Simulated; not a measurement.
Input and command of a plane-wave DFT calculation:

```yaml
crystal:
  lattice:
    - [-1.66, 1.66, 4.096]
    - [1.66, -1.66, 4.096]
    - [1.66, 1.66, -4.096]
  atoms:
    - { symbol: Ge, position: [0.3333, 0.3333, 0.0] }
    - { symbol: Ge, position: [0.6667, 0.6667, 0.0] }
    - { symbol: W, position: [0.0, 0.0, 0.0] }
basis:
  ecutwfc: 420
kpoints:
  mp_grid: { grid: [18, 18, 18] }
hamiltonian:
  xc: pbesol
scf:
  occupations: { method: gaussian, width: 0.1 }
output:
  forces: true
  stress: true
  eigenvalues: true
  populations: true
  write_density: true
  write_potential: true
  elf: true
  volumetric_format: npy
```

```bash
dft run input.yaml --threads 1 --pin off --max-ram 2560MiB --backend cpu --events-out ev --progress --plain --runs-dir out
```

Processor: Arm Neoverse V2, 1 thread, on a host shared with other jobs.

Problem. How long does it run, and how much memory does it take?

Solution. About 35 s on 1 thread of Arm Neoverse V2, with other jobs on the host, peak memory 0.65 GiB. It solves 26 bands at 480 k points (the mesh reduced by symmetry) with about 897 plane waves, in 6 SCF iterations.
